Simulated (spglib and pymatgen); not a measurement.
**Ga₂Pt in Fm-3m**

Space group Fm-3m (No. 225); a = b = c = 5.9358 Å, α = β = γ = 90.00°

| atom | site | symmetry | x | y | z |
|---|---|---|---|---|---|
| Ga | 8c | -43m | 0.2500 | 0.2500 | 0.2500 |
| Pt | 4a | m-3m | 0.0000 | 0.0000 | 0.0000 |

Question: How many optical modes are there at Γ, of which symmetry, and which show in IR and Raman spectra?

Answer: Point group m-3m, 3 atoms in the primitive cell, 9 modes. Γ = T2g + 2T1u. Acoustic: T1u. IR active: T1u. Raman active: T2g. Silent: none. (Labels as in phonopy's character tables, standard setting.)

Structure: Materials Project mp-22095, relaxed with DFT. By spglib and pymatgen, symprec 0.01 Å.
